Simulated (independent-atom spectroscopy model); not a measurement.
X-ray reflectivity of CaF₂ / Ag / Al₂O₃

Simulated: specular X-ray reflectivity by Parratt recursion with Névot-Croce roughness and Henke factors; no beam divergence or background; θ is the grazing angle of incidence, not 2θ. Photon energy 8047.8 eV; layers from the top.

| layer | density (g/cm³) | thickness (nm) | roughness of its top (nm) |
| --- | --- | --- | --- |
| CaF₂ | 2.87 | 4.08 | 0.25 |
| Ag | 10.37 | 17.9 | 0.61 |
| Al₂O₃ | 3.95 | substrate | 0.39 |

(θ (°), log₁₀ R): (0.090, -0.01), (0.130, -0.02), (0.170, -0.03), (0.210, -0.03), (0.250, -0.05), (0.290, -0.06), (0.330, -0.09), (0.370, -0.13), (0.410, -0.23), (0.450, -0.53), (0.490, -1.53), (0.530, -1.46), (0.570, -1.46), (0.610, -1.90), (0.650, -3.08), (0.690, -2.82), (0.730, -2.20), (0.770, -2.10), (0.810, -2.31), (0.850, -2.98), (0.890, -3.25), (0.930, -2.56), (0.970, -2.39), (1.010, -2.54), (1.050, -3.06), (1.090, -3.61), (1.130, -3.01), (1.170, -2.79), (1.210, -2.90), (1.250, -3.34), (1.290, -4.39), (1.330, -3.73), (1.370, -3.37), (1.410, -3.42), (1.450, -3.79), (1.490, -4.76), (1.530, -4.63), (1.570, -4.17), (1.610, -4.20), (1.650, -4.40), (1.690, -4.39), (1.730, -4.29), (1.770, -4.45), (1.810, -5.16), (1.850, -5.17), (1.890, -4.41), (1.930, -4.20), (1.970, -4.33), (2.010, -4.89), (2.050, -5.84), (2.090, -4.68), (2.130, -4.38), (2.170, -4.44), (2.210, -4.87), (2.250, -6.12), (2.290, -5.14), (2.330, -4.74), (2.370, -4.75), (2.410, -5.13), (2.450, -6.57)

The reflectivity stays below one half from 0.45° on. Away from its ends the grid shows 10 minima deeper than 0.02 in log₁₀ R, and log₁₀ R is -6.6 at 2.45°.
